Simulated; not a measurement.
MgO (rock salt, space group No. 225) under volume change, the unnamed program at the PBE level (PAW), scaled uniformly.

```
V (Å³/atom)  E − E(relaxed) (meV/atom)  P (GPa)  gap on the k-mesh (eV)
-----------  -------------------------  -------  ----------------------
8.755                             42.6    17.08                    5.40
9.044                             17.9    10.48                    5.06
9.332                              4.2     4.84                    4.75
9.621                              0.0     0.01                    4.46
9.909                              3.8    -4.14                    4.19
10.198                            14.5    -7.70                    3.94
10.487                            31.2   -10.76                    3.70
```

Question: What does a third-order Birch–Murnaghan fit give for V₀, B₀ and B′?

Answer: V₀ = 9.62 Å³/atom, B₀ = 149 GPa, B′ = 4.1.

Question: How does the gap respond to pressure near equilibrium?

Answer: dE_g/d ln V ≈ -9.3 eV, so dE_g/dP = −(dE_g/d ln V)/B₀ ≈ 63 meV/GPa (for the gap sampled on this mesh).

Space group Fm-3m (rock salt). The cell was relaxed with PBE under the symmetry of its start; phonons on a q-mesh show no instability.

Potentials: the later of the program's two PAW sets.
